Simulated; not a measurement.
Given:

ZrTa:
```
CELL_PARAMETERS angstrom
      3.39663     0.00000     0.00000
      0.00000     3.39663     0.00000
      0.00000     0.00000     3.39663
ATOMIC_POSITIONS crystal
  Ta 0.00000 0.00000 0.00000
  Zr 0.50000 0.50000 0.50000
```

This is the PBEsol-relaxed structure.

Problem. All from DFT-PBEsol with PAW potentials, unless another level is named. Estimate the formation energy from the elements (no fitted shifts).

Solution. 0.20 eV/atom.

Problem. What about the density of states at the Fermi level?

Solution. 2.2 states/eV per atom (mean over ±0.08 eV).

Problem. And the gap with spin–orbit coupling?

Solution. none (metallic).

Space group Pm-3m (CsCl type). The start of the workflow was typed in or built on a structure type; neither database checked (COD, Materials Project) lists it. Whether it is the stable phase at ambient conditions was not checked. Symmetry was held in the PBEsol relaxation; of distortions, only those at the zone centre were tested. The run is not spin-polarised. Its formation energy is positive at this level, so the cell may be metastable or incomplete. The references are the lowest solids computed at this level, not always the standard phases. Spin–orbit coupling is left out wherever it is not named.

Potentials: the earlier of the program's two PAW sets. The files were generated under PBE; for other functionals the program regenerates the frozen cores, and for LDA and PBEsol the local potential too.
